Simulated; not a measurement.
TiPbO3 (cubic perovskite, space group No. 221), a = b = c = 3.9196 Å, α = β = γ = 90.00°.

Relaxed with PBEsol.

Task: Which orbitals make up the states near the band edges at the PBEsol level (PAW)?

Result: Top 1 eV of the valence band: O 2p 87 %, Pb 6s 9 %. Bottom 1 eV of the conduction band: Ti 3d 86 %, O 2p 10 %. Projections are on Löwdin-orthogonalised atomic valence shells; empty p or d shells of many metals are not among them.

Task: Tabulate the density of states.

Result: States/eV per cell of 5 atoms, in 0.25 eV bins, energy from the valence-band maximum.

```tsv
E (eV)	total	O 2p	Ti 3d	Pb 6p
-7.89	0.72	0.21	0.08	0.01
-7.64	2.67	0.72	0.20	0.04
-7.39	2.75	0.70	0.15	0.05
-7.14	0.97	0.24	0.04	0.02
-6.89	0.48	0.11	0.02	0.01
-6.64	0.25	0.05	0.01	0.00
-6.39	0.12	0.02	0.00	0.00
-6.14	0.03	0.00	0.00	0.00
-5.89	0.00	0.00	0.00	0.00
-5.64	0.11	0.06	0.02	0.02
-5.39	0.43	0.26	0.08	0.08
-5.14	0.71	0.44	0.13	0.13
-4.89	2.04	1.41	0.31	0.16
-4.64	5.01	3.40	1.06	0.25
-4.39	4.37	2.97	0.93	0.29
-4.14	4.47	3.20	0.67	0.40
-3.89	4.49	3.32	0.56	0.39
-3.64	4.80	3.59	0.54	0.34
-3.39	3.16	2.34	0.38	0.21
-3.14	2.61	1.98	0.34	0.11
-2.89	3.39	2.69	0.36	0.10
-2.64	3.78	2.92	0.46	0.13
-2.39	2.25	1.68	0.28	0.08
-2.14	3.02	2.28	0.34	0.10
-1.89	2.93	2.39	0.27	0.08
-1.64	3.63	3.11	0.24	0.08
-1.39	6.42	5.64	0.28	0.13
-1.14	6.10	5.34	0.20	0.10
-0.89	3.56	3.08	0.09	0.05
-0.64	3.65	3.26	0.05	0.04
-0.39	0.93	0.79	0.01	0.01
-0.14	0.14	0.10	0.00	0.00
0.11	0.00	0.00	0.00	0.00
0.36	0.00	0.00	0.00	0.00
0.61	0.00	0.00	0.00	0.00
0.86	0.00	0.00	0.00	0.00
1.11	0.00	0.00	0.00	0.00
1.36	0.00	0.00	0.00	0.00
1.61	0.34	0.01	0.33	0.00
1.86	1.19	0.07	1.10	0.01
2.11	1.46	0.14	1.27	0.03
2.36	1.86	0.23	1.53	0.07
2.61	2.49	0.34	1.92	0.19
2.86	2.91	0.44	2.16	0.24
3.11	4.83	0.83	3.44	0.46
3.36	5.84	1.03	4.17	0.53
3.61	3.23	0.49	2.09	0.53
3.86	1.34	0.22	0.62	0.39
4.11	1.69	0.15	0.76	0.53
4.36	2.67	0.28	0.98	1.03
4.61	2.16	0.31	0.87	0.71
4.86	2.41	0.38	1.15	0.61
5.11	2.42	0.45	0.85	0.91
5.36	2.98	0.61	0.58	1.58
5.61	4.12	0.83	0.87	2.14
5.86	3.26	0.66	0.66	1.75
6.11	3.64	0.70	0.51	2.26
6.36	4.83	0.97	0.85	2.81
```

Space group Pm-3m (cubic perovskite). This is a known high-temperature phase of the composition, computed here at zero pressure and temperature. The PBEsol relaxation kept the symmetry of its start. At this level the phase is dynamically unstable (imaginary phonons). No spin polarisation was allowed. Scalar-relativistic: spin–orbit coupling is off unless named, which matters more the heavier the elements.

Potentials: the earlier of the program's two PAW sets. The files were generated under PBE; for other functionals the program regenerates the frozen cores, and for LDA and PBEsol the local potential too.
